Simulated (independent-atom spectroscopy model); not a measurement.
Angle-resolved photoemission from 0.37 nm SiC on MgO

Model calculation of the angle-resolved photoelectron peak ratio of a uniform film on a substrate, with effective attenuation lengths from TPP-2M inelastic mean free paths (nominal band gaps) corrected for elastic scattering by the single-scattering albedo, Dirac-Hartree-Slater cross sections, magic-angle geometry in the dipole approximation. Angles are from the surface normal. Film SiC (3.15 g/cm³) on MgO (3.58 g/cm³), photon energy 5414.7 eV, peaks Si 1s (film) and Mg 1s (substrate).

Attenuation lengths: 5.97 nm for the film peak in the film, 6.73 nm for the substrate peak in the film and 7.19 nm in the substrate.

The ratio is R = R∞·[1 − exp(−d/(L_f cos θ))]/exp(−d/(L_s cos θ)), with L_f and L_s the first two lengths and R∞ = 1.310 the ratio of the bulk signals, which holds the third.

```csv
emission angle (°),film/substrate ratio
0,0.0832
10,0.0846
20,0.0887
30,0.0965
40,0.109
45,0.119
50,0.131
55,0.148
```
